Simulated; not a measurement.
Mo$_{2}$CO$_{2}$:
```yaml
crystal:
  lattice:
    - [2.91055, 0.00000, 0.00000]
    - [-1.45528, 2.52061, 0.00000]
    - [0.00000, 0.00000, 37.00000]
  atoms:
    - { symbol: O, position: [0.33333, 0.66667, 0.43092] }
    - { symbol: Mo, position: [0.66667, 0.33333, 0.46283] }
    - { symbol: C, position: [0.00000, 0.00000, 0.50049] }
    - { symbol: Mo, position: [0.33333, 0.66667, 0.53635] }
    - { symbol: O, position: [0.00000, 0.00000, 0.56908] }
```
The layer is periodic in x and y and isolated along z.

Relaxed with PBE. Special points in fractions of this cell's reciprocal vectors: Γ (0.000, 0.000, 0.000); M (0.500, 0.000, 0.000); K (0.333, 0.333, 0.000).

Question: List the band energies nearest the Fermi level at these points for DFT-PBE with PAW potentials.

Answer: In eV from the Fermi level; about four levels below and three above (degenerate sets whole), none deeper than 8.9 eV; points with the same levels are listed once.

```tsv
k	below	above
Γ	-2.11 -0.51 -0.51 -0.30	1.23 1.23 1.50
M	-2.48 -2.21 -1.73 -0.15	1.96 2.28 2.44
K	-3.95 -3.71 -3.36 -0.61	0.64 1.13 1.22
```

Space group P3m1 (M2XT2 MXene (mixed sites)-type). The layer was typed in or built on a layer type; whether it exists free-standing was not checked. The cell was relaxed with PBE under the symmetry of its start; whether a distortion lowers the energy is not shown. No spin polarisation was allowed. No Hubbard U is applied. Scalar-relativistic: spin–orbit coupling is off unless named, which matters more the heavier the elements.

Potentials: the later of the program's two PAW sets.
